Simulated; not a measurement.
Input:

Input:
```yaml
crystal:
  lattice:
    - [0.0, 2.7108081847, 2.7108081847]
    - [2.7108081847, 0.0, 2.7108081847]
    - [2.7108081847, 2.7108081847, 0.0]
  atoms:
    - { symbol: Mo, position: [0.0, 0.0, 0.0] }
    - { symbol: Zr, position: [0.5, 0.5, 0.5] }
kpoints:
  mp_grid: { grid: [13, 13, 13] }
  band_path:
    path:
      - [[0.0, 0.0, 0.0], [0.5, 0.0, 0.5], [0.625, 0.25, 0.625]]  # Γ-X-U
      - [[0.375, 0.375, 0.75], [0.0, 0.0, 0.0], [0.5, 0.5, 0.5], [0.5, 0.25, 0.75], [0.5, 0.0, 0.5]]  # K-Γ-L-W-X
    npoints: 18
basis: { xc_grid: 2 }
hamiltonian:
  xc: pbesol
  pseudopotentials: { paw: { folder: ./paw }, kind: paw }
scf:
  n_extra_bands: 8
  convergence: { dr2_threshold: 0.0000000001 }
  occupations: { method: gaussian, width: 0.1 }
checkpoint: { write: metal.run }
output:
  forces: true
  stress: true
  eigenvalues: true
  cutoff_correction: 700 eV
  dos:
    e_range: [-15.0, 12.0]
    de: 0.05
    nscf_kmesh: { grid: [20, 20, 20] }
    projected: { site_lists: { cell: [Mo, Zr] } }
```

Output (shortened):

```
Pseudopotential: Mo, paw, valence charge 14
Pseudopotential: Zr, paw, valence charge 12
Functional definition: PBEsol
Crystal: 2 atoms, lattice volume = 39.841 Å³
Basis set: ecut = 420 eV, 749 PW (Γ), exchange–correlation on 54×54×54 points (8 copies of the dense FFT grid, shifted against one another)
Bands: 21, of which v1, the nominal top of the filled ones, is band 13 counted from 1 (12 counted from 0)
Symmetry: 48 space group operations
Space group: Fm-3m (ITA 225), of the structure as read, at distance tolerance 3.4e-5 Å
k-points: 84 of 2197
SCF iter   1: F=—  HF=-9027.579962 eV  |F-HF|=—  |Δ(HF+E_count)|=         —  Δρ=1.65e-1  dr2=2.07e1  ethr=3.10e-3  ⟨swp⟩=5.3  Hψ=7771  notcnv=0  defer=28
preconditioner: auto → Kerker (q_TF=auto, 2.541 Å⁻¹)
SCF iter   2: F=—  HF=-9025.182031 eV  |F-HF|=—  |Δ(HF+E_count)|=    2.40e0  Δρ=9.55e-2  dr2=7.05e0  ethr=3.10e-3  ⟨swp⟩=2.1  Hψ=3826  notcnv=0  defer=123
SCF iter   3: F=—  HF=-9024.191318 eV  |F-HF|=—  |Δ(HF+E_count)|=   9.91e-1  Δρ=1.76e-2  dr2=1.36e-1  ethr=3.10e-3  ⟨swp⟩=2.8  Hψ=3453  notcnv=0  defer=124
SCF iter   4: F=—  HF=-9024.167746 eV  |F-HF|=—  |Δ(HF+E_count)|=   2.36e-2  Δρ=1.00e-2  dr2=6.90e-2  ethr=5.21e-4  ⟨swp⟩=2.0  Hψ=3807  notcnv=0  defer=123
SCF iter   5: F=—  HF=-9024.158390 eV  |F-HF|=—  |Δ(HF+E_count)|=   9.36e-3  Δρ=3.60e-3  dr2=9.32e-3  ethr=2.65e-4  ⟨swp⟩=1.0  Hψ=1731  notcnv=0  defer=123
SCF iter   6: F=—  HF=-9024.157060 eV  |F-HF|=—  |Δ(HF+E_count)|=   1.33e-3  Δρ=4.30e-4  dr2=1.49e-4  ethr=3.59e-5  ⟨swp⟩=1.7  Hψ=1744  notcnv=0  defer=123
SCF iter   7: F=—  HF=-9024.157047 eV  |F-HF|=—  |Δ(HF+E_count)|=   1.27e-5  Δρ=8.34e-5  dr2=3.48e-6  ethr=5.74e-7  ⟨swp⟩=2.0  Hψ=1917  notcnv=0  defer=123
SCF iter   8: F=—  HF=-9024.157046 eV  |F-HF|=—  |Δ(HF+E_count)|=   1.79e-6  Δρ=1.21e-5  dr2=7.19e-8  ethr=1.34e-8  ⟨swp⟩=2.0  Hψ=2665  notcnv=0  defer=123
SCF iter  10: F=-9024.157045 eV  HF=-9024.157045 eV  |F-HF|=2.36e-11  |Δ(HF+E_count)|=  1.46e-10  Δρ=4.52e-7  dr2=8.40e-11  ethr=1.00e-12  ⟨swp⟩=8.8  Hψ=8486  notcnv=0
SCF 1 converged in 10 iterations: F = -9024.157045 eV  dr2 = 8.40e-11
NSCF: frozen V_eff on 110 k-points
NSCF: frozen V_eff on 256 k-points
SCF converged after 10 iterations
Free energy (F): -9024.157045 eV
Harris-Foulkes:  -9024.157045 eV  (|F-HF|=2.36e-11)
Internal energy: -9024.146672 eV  (E = F + TS)
E sigma→0 (E₀):  -9024.151859 eV
Entropy (-TS):   -0.010374 eV (-5.187 meV/atom)
Estimated correction to a cutoff of 700 eV: -0.000683 eV
Fermi energy:    15.683011 eV
--- Per-component energies (eV) ---
  E_band       = -189.570844
  E_kinetic    = 741.968546
  E_local      = -1592.245034  (includes V_loc(G=0)·N_el)
  E_nonlocal   = 232.353662
  E_hartree    = 544.013592
  E_xc         = -328.185185
  E_vxc        = -400.784526  (∫ρ·V_xc dr)
  E_paw        = -6066.052597  (= ΣΔE_a)
  E_vpaw       = -258.890534  (= ΣTr[D̂ρ^β])
  E_aug_tail   = 0.000024  (compensation charges beyond the density's cutoff)
  E_ewald      = -2556.374701
  E_core_change = 0.375021  (= ΣΔE_core)
  E_smearing   = -0.010374  (= −TS)
  E_closure    =  0.000000  (closes the sum)
  Σ components = -9024.157045   (vs F -9024.157045, Δ=0.00e0)
  [band-id]    e_kinetic+e_local+e_nonlocal+2·e_hartree+e_vxc+e_vpaw+e_augmentation_tail = -189.570677   (vs E_band -189.570844, Δ=1.67e-4)
--- Forces (eV/Å), atoms counted from 1 ---
  atom   1  Mo     0.00000000     0.00000000     0.00000000
  atom   2  Zr     0.00000000     0.00000000     0.00000000
  max |Σ_I F_I| component: 0.0 eV/Å
--- Stress (GPa, compression-positive) ---
       -0.000475       0.000000       0.000000
        0.000000      -0.000475       0.000000
        0.000000       0.000000      -0.000475
  P = ⅓ Tr σ = -0.0005 GPa (-0.005 kbar)
--- Band table (eV; the first three rows and the last of 84) ---
  k-point 0: bands = ["-44.4517", "-32.3027", "-18.6378", "-18.6378", "-18.6378", "-10.3530", "-10.3530", "-10.3530", "10.1425", "12.9180", "12.9180", "13.1533", "13.1533", "13.1533", "21.0541", "21.0541", "21.0541", "22.9907", "23.5853", "23.5853", "27.7418"]…
  k-point 1: bands = ["-44.4513", "-32.3028", "-18.6384", "-18.6374", "-18.6374", "-10.3669", "-10.3592", "-10.3592", "10.2759", "13.0066", "13.0066", "13.1457", "13.2377", "13.2377", "20.8504", "20.9353", "20.9353", "23.1226", "23.1226", "23.2486", "27.3200"]…
  k-point 2: bands = ["-44.4502", "-32.3033", "-18.6402", "-18.6365", "-18.6365", "-10.4050", "-10.3764", "-10.3764", "10.6642", "13.1383", "13.2685", "13.2685", "13.4874", "13.4874", "20.3204", "20.5713", "20.5713", "22.1242", "22.1242", "23.9555", "26.1820"]…
  k-point 83: bands = ["-44.4430", "-32.2966", "-18.7074", "-18.7030", "-18.6353", "-10.4919", "-10.4238", "-10.4128", "12.9640", "13.3904", "13.9439", "14.2184", "15.9575", "16.7348", "17.2534", "18.8520", "18.9360", "19.5890", "20.5445", "21.0900", "25.0110"]
```

Cost: very roughly 28 core-seconds on shared cores.

The start of the workflow was typed in or built on a structure type; neither database checked (COD, Materials Project) lists it. Its standing as an ambient phase is unchecked. The PBEsol relaxation kept the symmetry of its start. At this level the phase is mechanically unstable. The run is not spin-polarised. Its formation energy is positive at this level. Scalar-relativistic: spin–orbit coupling is off unless named, which matters more the heavier the elements.

Potentials: the earlier of the program's two PAW sets. The files were generated under PBE; for other functionals the program regenerates the frozen cores, and for LDA and PBEsol the local potential too.

The program is a plane-wave DFT code.
